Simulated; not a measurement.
Input:

Input:
```yaml
crystal:
  lattice:
    - [2.7738253829, 0.0, 0.0]
    - [-1.3869126914, 2.4022032472, 0.0]
    - [0.0, 0.0, 4.4882277678]
  atoms:
    - { symbol: Re, position: [0.3333333333, 0.6666666667, 0.75] }
    - { symbol: Re, position: [0.6666666667, 0.3333333333, 0.25] }
kpoints:
  mp_grid: { grid: [17, 17, 9] }
basis: { xc_grid: 2 }
hamiltonian:
  xc: pbe
  pseudopotentials: { kind: paw }
scf:
  occupations: { method: gaussian, width: 0.1 }
relax:
  f_tol: 0.01
  max_steps: 60
  cell: { stress_tol: 0.015 }
output: { eigenvalues: true }
```

Output (shortened):

```
Pseudopotential: Re, paw, valence charge 15
Functional definition: PBE
Crystal: 2 atoms, lattice volume = 29.906 Å³
Basis set: ecut = 420 eV, 579 PW (Γ), exchange–correlation on 40×40×60 points (8 copies of the dense FFT grid, shifted against one another)
Bands: 19, of which v1, the nominal top of the filled ones, is band 15 counted from 1 (14 counted from 0)
Symmetry: 24 space group operations
Space group: P63/mmc (ITA 194), of the structure as read, at distance tolerance 3.1e-5 Å
k-points: 165 of 2601
SCF iter   1: F=—  HF=-21736.155438 eV  |F-HF|=—  |Δ(HF+E_count)|=         —  Δρ=7.74e-3  dr2=6.26e-3  ethr=1.77e-3  ⟨swp⟩=5.1  Hψ=13830  notcnv=0
preconditioner: auto → none
SCF iter   2: F=—  HF=-21736.158029 eV  |F-HF|=—  |Δ(HF+E_count)|=   2.59e-3  Δρ=4.64e-3  dr2=2.38e-3  ethr=2.09e-5  ⟨swp⟩=1.5  Hψ=4839  notcnv=0
SCF iter   3: F=—  HF=-21736.159133 eV  |F-HF|=—  |Δ(HF+E_count)|=   1.10e-3  Δρ=2.51e-4  dr2=6.31e-6  ethr=7.92e-6  ⟨swp⟩=2.5  Hψ=4226  notcnv=0
SCF iter   4: F=—  HF=-21736.159102 eV  |F-HF|=—  |Δ(HF+E_count)|=   3.13e-5  Δρ=5.74e-5  dr2=4.96e-7  ethr=2.10e-8  ⟨swp⟩=2.0  Hψ=5206  notcnv=0
iter 5 did not close the SCF: its close was put off for the readings that it lacked (scf_convergence_deferred on its scf_iter line)
SCF iter   5: F=-21736.159101 eV  HF=-21736.159101 eV  |F-HF|=6.77e-9  |Δ(HF+E_count)|=   3.14e-8  Δρ=1.02e-5  dr2=1.89e-8  ethr=1.65e-9  ⟨swp⟩=3.0  Hψ=5741  notcnv=0
SCF iter   6: F=-21736.159101 eV  HF=-21736.159101 eV  |F-HF|=2.91e-11  |Δ(HF+E_count)|=   2.11e-9  Δρ=2.97e-6  dr2=7.76e-10  ethr=6.32e-11  ⟨swp⟩=2.2  Hψ=10560  notcnv=0
SCF 1 converged in 6 iterations: F = -21736.159101 eV  dr2 = 7.76e-10
relax step   1: F+E_penalty+E_count = -21736.15910150 eV  Δ(F+E_penalty+E_count) = +0.000e0 eV  max|allowed force component| = 4.626e-17 eV/Å  Δτ_max = 0.0000 Å  P = -0.045 GPa  Ω = 29.906 Å³  (6 SCF iters, dr2 threshold 1.00e-7 eV, accepted)
Crystal: 2 atoms, lattice volume = 29.896 Å³
iter 1 solved again at ethr=2.57e-7 eV; its pass at ethr=3.10e-3 eV (dr2=7.72e-5 eV) is discarded
SCF iter   1: F=—  HF=-21736.159096 eV  |F-HF|=—  |Δ(HF+E_count)|=         —  Δρ=7.74e-4  dr2=1.34e-4  ethr=2.57e-7  ⟨swp⟩=2.7  Hψ=16320  notcnv=0
preconditioner: auto → none
SCF iter   2: F=—  HF=-21736.159011 eV  |F-HF|=—  |Δ(HF+E_count)|=   8.42e-5  Δρ=2.32e-4  dr2=7.00e-6  ethr=2.57e-7  ⟨swp⟩=2.3  Hψ=4858  notcnv=0
SCF iter   3: F=—  HF=-21736.159010 eV  |F-HF|=—  |Δ(HF+E_count)|=   1.65e-6  Δρ=6.41e-5  dr2=3.39e-7  ethr=2.14e-8  ⟨swp⟩=2.4  Hψ=3968  notcnv=0
iter 4 did not close the SCF: its close was put off for the readings that it lacked (scf_convergence_deferred on its scf_iter line)
SCF iter   4: F=-21736.159010 eV  HF=-21736.159010 eV  |F-HF|=2.54e-9  |Δ(HF+E_count)|=   8.65e-9  Δρ=4.12e-6  dr2=3.75e-9  ethr=1.04e-9  ⟨swp⟩=1.3  Hψ=3518  notcnv=0
iter 5 did not close the SCF: its close was put off for the readings that it lacked (scf_convergence_deferred on its scf_iter line)
SCF iter   5: F=-21736.159010 eV  HF=-21736.159010 eV  |F-HF|=2.18e-11  |Δ(HF+E_count)|=   1.45e-9  Δρ=7.42e-7  dr2=8.33e-11  ethr=1.15e-11  ⟨swp⟩=2.0  Hψ=5279  notcnv=0
SCF iter   6: F=-21736.159010 eV  HF=-21736.159010 eV  |F-HF|=7.28e-12  |Δ(HF+E_count)|=    0.00e0  Δρ=1.69e-7  dr2=1.92e-12  ethr=1.00e-12  ⟨swp⟩=1.0  Hψ=6932  notcnv=0
SCF 2 converged in 6 iterations: F = -21736.159010 eV  dr2 = 1.92e-12
relax step   2: F+E_penalty+E_count = -21736.15900985 eV  Δ(F+E_penalty+E_count) = +9.164e-5 eV  max|allowed force component| = 2.313e-17 eV/Å  Δτ_max = 0.0000 Å  P = +0.081 GPa  Ω = 29.896 Å³  energy of the carried Pulay correction = +1.076e-5 eV  (6 SCF …
Crystal: 2 atoms, lattice volume = 29.903 Å³
iter 1 solved again at ethr=9.27e-8 eV; its pass at ethr=3.10e-3 eV (dr2=2.78e-5 eV) is discarded
SCF iter   1: F=—  HF=-21736.159243 eV  |F-HF|=—  |Δ(HF+E_count)|=         —  Δρ=4.61e-4  dr2=4.77e-5  ethr=9.27e-8  ⟨swp⟩=2.6  Hψ=15945  notcnv=0
preconditioner: auto → none
SCF iter   2: F=—  HF=-21736.159191 eV  |F-HF|=—  |Δ(HF+E_count)|=   5.17e-5  Δρ=1.39e-4  dr2=2.49e-6  ethr=9.27e-8  ⟨swp⟩=2.4  Hψ=4882  notcnv=0
SCF iter   3: F=—  HF=-21736.159191 eV  |F-HF|=—  |Δ(HF+E_count)|=   7.61e-7  Δρ=3.84e-5  dr2=1.22e-7  ethr=8.31e-9  ⟨swp⟩=2.3  Hψ=3909  notcnv=0
SCF iter   4: F=—  HF=-21736.159191 eV  |F-HF|=—  |Δ(HF+E_count)|=   2.66e-9  Δρ=2.62e-6  dr2=1.50e-9  ethr=4.07e-10  ⟨swp⟩=1.3  Hψ=3449  notcnv=0
SCF iter   5: F=—  HF=-21736.159191 eV  |F-HF|=—  |Δ(HF+E_count)|=  6.11e-10  Δρ=4.72e-7  dr2=3.52e-11  ethr=5.01e-12  ⟨swp⟩=2.1  Hψ=5278  notcnv=0
SCF iter   6: F=-21736.159191 eV  HF=-21736.159191 eV  |F-HF|=1.09e-11  |Δ(HF+E_count)|=  3.64e-12  Δρ=1.07e-7  dr2=7.38e-13  ethr=1.00e-12  ⟨swp⟩=5.0  Hψ=12487  notcnv=0
SCF 3 converged in 6 iterations: F = -21736.159191 eV  dr2 = 7.38e-13
relax step   3: F+E_penalty+E_count = -21736.15919060 eV  Δ(F+E_penalty+E_count) = -8.910e-5 eV  max|allowed force component| = 9.946e-17 eV/Å  Δτ_max = 0.0000 Å  P = -0.005 GPa  Ω = 29.903 Å³  energy of the carried Pulay correction = +3.615e-6 eV  (6 SCF iters, accepted)
Crystal: 2 atoms, lattice volume = 29.903 Å³
iter 1 solved again at ethr=1.44e-8 eV; its pass at ethr=3.10e-3 eV (dr2=4.32e-6 eV) is discarded
SCF iter   1: F=—  HF=-21736.159223 eV  |F-HF|=—  |Δ(HF+E_count)|=         —  Δρ=5.96e-6  dr2=1.28e-9  ethr=1.44e-8  ⟨swp⟩=3.6  Hψ=22357  notcnv=0
preconditioner: auto → none
SCF iter   2: F=—  HF=-21736.159190 eV  |F-HF|=—  |Δ(HF+E_count)|=   3.36e-5  Δρ=3.10e-6  dr2=3.34e-10  ethr=4.28e-12  ⟨swp⟩=2.8  Hψ=6212  notcnv=0
SCF iter   3: F=—  HF=-21736.159190 eV  |F-HF|=—  |Δ(HF+E_count)|=  3.06e-10  Δρ=4.20e-7  dr2=1.41e-11  ethr=1.11e-12  ⟨swp⟩=2.1  Hψ=4106  notcnv=0
iter 4 did not close the SCF: its close was put off for the readings that it lacked (scf_convergence_deferred on its scf_iter line)
SCF iter   4: F=-21736.159190 eV  HF=-21736.159190 eV  |F-HF|=1.46e-11  |Δ(HF+E_count)|=  1.46e-11  Δρ=8.97e-8  dr2=8.84e-13  ethr=1.00e-12  ⟨swp⟩=1.0  Hψ=3135  notcnv=0
iter 5 did not close the SCF: its close was put off for the readings that it lacked (scf_convergence_deferred on its scf_iter line)
SCF iter   5: F=-21736.159190 eV  HF=-21736.159190 eV  |F-HF|=1.09e-11  |Δ(HF+E_count)|=  3.64e-12  Δρ=1.99e-8  dr2=3.77e-14  ethr=1.00e-12  ⟨swp⟩=1.0  Hψ=3135  notcnv=0
iter 6 did not close the SCF: its close was put off for the readings that it lacked (scf_convergence_deferred on its scf_iter line)
SCF iter   6: F=-21736.159190 eV  HF=-21736.159190 eV  |F-HF|=3.64e-12  |Δ(HF+E_count)|=  1.09e-11  Δρ=3.45e-9  dr2=3.38e-15  ethr=1.00e-12  ⟨swp⟩=1.0  Hψ=3135  notcnv=0
iter 7 did not close the SCF: its close was put off for the readings that it lacked (scf_convergence_deferred on its scf_iter line)
SCF iter   7: F=-21736.159190 eV  HF=-21736.159190 eV  |F-HF|=3.64e-12  |Δ(HF+E_count)|=  3.64e-12  Δρ=5.45e-10  dr2=2.29e-17  ethr=1.00e-12  ⟨swp⟩=1.0  Hψ=3135  notcnv=0
SCF iter   8: F=-21736.159190 eV  HF=-21736.159190 eV  |F-HF|=7.28e-12  |Δ(HF+E_count)|=  7.28e-12  Δρ=1.98e-10  dr2=1.17e-17  ethr=1.00e-12  ⟨swp⟩=1.8  Hψ=7272  notcnv=0
SCF 4 converged in 8 iterations: F = -21736.159190 eV  dr2 = 1.17e-17
relax step   4: F+E_penalty+E_count = -21736.15918973 eV  Δ(F+E_penalty+E_count) = +8.765e-7 eV  max|allowed force component| = 9.021e-17 eV/Å  Δτ_max = 0.0000 Å  P = -0.005 GPa  Ω = 29.903 Å³  stress off target by 8.59e-3 GPa  SCF on the basis re-selected at …
basis re-selected at this cell: Δ(F+E_penalty+E_count) = +8.765e-7 eV, ΔP =  0.000 GPa vs the last step
the relaxation is at rest under the 24 symmetry operations that the run kept from its start: a minimum is not shown …
SCF converged after 8 iterations
Stability not checked: this state was not tested for a lower state beside it, because too few of the mixer's solves of this state at the end of the SCF gave a …
Free energy (F): -21736.159190 eV
Harris-Foulkes:  -21736.159190 eV  (|F-HF|=7.28e-12)
Internal energy: -21736.151801 eV  (E = F + TS)
E sigma→0 (E₀):  -21736.155495 eV
Entropy (-TS):   -0.007389 eV (-3.694 meV/atom)
Fermi energy:    23.536394 eV
--- Per-component energies (eV) ---
  E_band       = -155.689264
  E_kinetic    = 1081.099137
  E_local      = -1541.467123  (includes V_loc(G=0)·N_el)
  E_nonlocal   = 96.829931
  E_hartree    = 551.217479
  E_xc         = -807.719595
  E_vxc        = -607.850958  (∫ρ·V_xc dr)
  E_paw        = -17317.842649  (= ΣΔE_a)
  E_vpaw       = -286.735057  (= ΣTr[D̂ρ^β])
  E_aug_tail   = -0.000151  (compensation charges beyond the density's cutoff)
  E_ewald      = -3798.268830
  E_smearing   = -0.007389  (= −TS)
  E_closure    = 0.000000  (closes the sum)
  Σ components = -21736.159190   (vs F -21736.159190, Δ=0.00e0)
  [band-id]    e_kinetic+e_local+e_nonlocal+2·e_hartree+e_vxc+e_vpaw+e_augmentation_tail = -155.689264   (vs E_band -155.689264, Δ=1.40e-7)
--- Forces (eV/Å), atoms counted from 1 ---
  atom   1  Re     0.00000000     0.00000000     0.00000000
  atom   2  Re     0.00000000     0.00000000     0.00000000
  max |Σ_I F_I| component: 9.25e-18 eV/Å
--- Stress (GPa, compression-positive) ---
       -0.008588       0.000000       0.000000
        0.000000      -0.008588       0.000000
        0.000000       0.000000       0.002179
  P = ⅓ Tr σ = -0.0050 GPa (-0.050 kbar)
--- Band table (eV; the first three rows and the last of 165) ---
  k-point 0: bands = ["-56.2426", "-56.1279", "-18.7223", "-17.7220", "-17.7220", "-17.5553", "-17.5553", "-17.5357", "13.7897", "17.0329", "22.0074", "22.0113", "22.0113", "22.8281", "22.8281", "23.7407", "23.7407", "24.1166", "26.8493"]
  k-point 1: bands = ["-56.2391", "-56.1314", "-18.6887", "-17.7171", "-17.7171", "-17.5739", "-17.5604", "-17.5604", "13.9358", "17.0390", "21.9204", "21.9394", "21.9394", "22.7370", "22.7370", "23.7021", "23.9453", "23.9453", "26.8654"]
  k-point 2: bands = ["-56.2293", "-56.1414", "-18.5913", "-17.7027", "-17.7027", "-17.6831", "-17.5750", "-17.5750", "14.3573", "17.0212", "21.6900", "21.8182", "21.8182", "22.5071", "22.5071", "22.7712", "24.4499", "24.4499", "26.8526"]
  k-point 164: bands = ["-56.1083", "-56.1070", "-18.4916", "-18.4824", "-18.2502", "-18.1900", "-17.7632", "-17.7522", "18.9197", "19.0595", "19.8583", "20.0645", "21.3891", "21.4391", "23.4873", "23.8777", "26.8190", "26.9451", "32.2115"]
--- Relaxed structure (3 steps of the walk, 2 accepted, 1 SCFs on fresh bases) ---
  F+E_penalty+E_count = -21736.15918973 eV   max|allowed force component| = 9.021e-17 eV/Å   (the final SCF, on the basis selected at the relaxed cell)
  cell:  # Å, volume = 29.9030 Å³
    - [2.7753199973676086, -2.888307062906766e-11, 0.0]
    - [-1.387659998658791, 2.403497621365752, 0.0]
    - [0.0, 0.0, 4.482892699194733]
  atoms:
    - { symbol: Re, position: [0.33333333333333337, 0.6666666666666666, 0.7500000000000001] }
    - { symbol: Re, position: [0.6666666666666667, 0.3333333333333333, 0.25] }
```

Cost: about 18 core-seconds (a rough figure) on shared cores.

Space group P6_3/mmc (hcp (Mg type)). The cell was relaxed with PBE under the symmetry of its start. No spin polarisation was allowed. Spin–orbit coupling is left out wherever it is not named.

Potentials: the later of the program's two PAW sets.

The program is a plane-wave DFT code.
